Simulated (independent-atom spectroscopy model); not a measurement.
Calculated core-loss signals from Born partial cross sections, each subshell integrated from its own tabulated edge; fine structure, white lines and giant resonances are missing. Listed are K, p, d and f edges from 35 to 3200 eV; where a pair is split by more than 0.35 of the window only the lower edge is given, and overlap of windows is ignored. Conditions: 300 keV beam, collection semi-angle 10 mrad, window 100 eV.

Q: Which composition gives this spectrum?

```
edge (eV)  relative intensity
       72               100.0
      399                 2.5
     1559               0.094
```

In this model the signal per atom, relative to the largest, is 1.00 for the peak at 72, 0.0736 for the peak at 399.

A. ScAl₃
B. Sc₂Al
C. Sc₃Al
D. ScAl₂

A: A. Assignments: 72 Al L2,3, 399 Sc L2,3, 1559 Al K. Intensity over signal per atom gives Al 100.0/1.00 ≈ 100, Sc 2.5/0.0736 ≈ 33, in the ratio 3 : 1.
